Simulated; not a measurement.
Consider the following.

CoMo:
```
CoMo
1.0
    2.62297     0.00000     0.00000
    0.00000     2.62297     0.00000
    0.00000     0.00000     3.68050
Co Mo
1 1
Direct
  0.00000   0.00000   0.00000
  0.50000   0.50000   0.50000
```

This is the r²SCAN-relaxed structure.

**Question.** All from r²SCAN (plane waves, PAW), unless another level is named. Estimate the density of states at the Fermi level.

**Answer.** 0.53 states/eV per atom (mean over ±0.08 eV).

**Question.** What about the formation energy from the elements (no fitted shifts)?

**Answer.** 0.18 eV/atom.

Space group P4/mmm (L1₀ or tetragonal B2). The start of the workflow was typed in or built on a structure type; neither database checked (COD, Materials Project) lists it. Whether it is the stable phase at ambient conditions was not checked. Symmetry was held in the r²SCAN relaxation; its stability against distortions is not shown here. The workflow began spin-polarised and lost its moments. Its formation energy is positive at this level, so the cell may be metastable or incomplete. The references are the lowest solids computed at this level, not always the standard phases. Spin–orbit coupling is left out wherever it is not named.

Potentials: the later of the program's two PAW sets.
